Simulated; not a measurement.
With plane-wave PAW LDA, ScAu in the CsCl type structure (Pm-3m) relaxes to a = 3.321 Å. Against the elements it lies at -0.86 eV/atom, with no fitted shifts.

Electronic character: metallic (no gap).

The bulk modulus is 127 GPa. The relaxed-ion elastic constants in GPa are C11 = 160, C12 = 110, C44 = 55.4. The elastic constants imply a Debye temperature near 244 K. The highest mode at Γ lies at 19.4 meV.

The workflow started from a Materials Project entry (that database holds measured and hypothetical structures alike); the Crystallography Open Database files this formula in space group No. 221, but the cells were not matched. Its standing as an ambient phase is unchecked. The LDA relaxation kept the symmetry of its start; of distortions, only those at the zone centre were tested. The run is not spin-polarised. As this level gives no gap, shear constants depend on the k-mesh and smearing (Fermi–Dirac, 0.1 eV here). The references are the lowest solids computed at this level, not always the standard phases. Scalar-relativistic: spin–orbit coupling is off unless named, which matters more the heavier the elements.

Potentials: the later of the program's two PAW sets.
